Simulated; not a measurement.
SiRu:
```
CELL_PARAMETERS angstrom
      4.70638     0.00000     0.00000
      0.00000     4.70638     0.00000
      0.00000     0.00000     4.70638
ATOMIC_POSITIONS crystal
  Si 0.16241 0.33759 0.66241
  Si 0.33759 0.66241 0.16241
  Si 0.66241 0.16241 0.33759
  Si 0.83759 0.83759 0.83759
  Ru 0.87054 0.62946 0.37054
  Ru 0.62946 0.37054 0.87054
  Ru 0.37054 0.87054 0.62946
  Ru 0.12946 0.12946 0.12946
```

Relaxed with r²SCAN. Special points in fractions of this cell's reciprocal vectors: Γ (0.000, 0.000, 0.000); X (0.000, 0.500, 0.000); M (0.500, 0.500, 0.000); R (0.500, 0.500, 0.500); X1 (0.500, 0.000, 0.000).

Q: List the band energies nearest the valence-band maximum at these points for r²SCAN in a plane-wave PAW code.

A: In eV from the valence-band maximum; about four levels below and three above (degenerate sets whole), none deeper than 8.9 eV; points with the same levels are listed once.

```csv
k,below,above
Γ,-0.56 -0.56 -0.56 -0.38 -0.38,1.16 1.16 1.16
X,-1.00 -1.00 -0.17 -0.17,0.36 0.36 2.49 2.49
M,-1.77 -1.77 -0.94 -0.94,1.13 1.13 1.69 1.69
R,-1.17 -1.17 -1.17 -1.17,0.81 0.81 0.81 0.81
```

Space group P2_13. The r²SCAN relaxation kept the symmetry of its start. No spin polarisation was allowed. Scalar-relativistic: spin–orbit coupling is off unless named, which matters more the heavier the elements.

Potentials: the earlier of the program's two PAW sets.
